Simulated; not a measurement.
Problem. Each is relaxed and computed with plane-wave PAW r²SCAN. Which is the only metal?
A) GaN, P6_222 (Ga on 3d, N on 3c)
B) GaAs, P4/mmm (Ga on 1b, As on 1a)
C) Ga2AsP, R3m (Ga on 3a, Ga on 3a, P on 3a, As on 3a)
D) GaSb, zinc blende

Solution. B, GaAs, P4/mmm (Ga on 1b, As on 1a). GaAs: metal; Ga2AsP: gap 1.46 eV (direct); GaSb: gap 0.42 eV (direct); GaN: gap 1.89 eV (indirect). Typed or built starts, not in the databases checked: GaN, P6_222 (Ga on 3d, N on 3c). Not the usual ambient phase: GaAs, P4/mmm (Ga on 1b, As on 1a); GaN, P6_222 (Ga on 3d, N on 3c). Standing as an ambient phase not checked: Ga2AsP, R3m (Ga on 3a, Ga on 3a, P on 3a, As on 3a). Perhaps ordered models of mixed-site phases: Ga2AsP, R3m (Ga on 3a, Ga on 3a, P on 3a, As on 3a). All cells were relaxed under the symmetry of their starts (and spin orders); stability against distortions was not tested throughout. Spin–orbit coupling is left out wherever it is not named.

Potentials: the later of the program's two PAW sets.
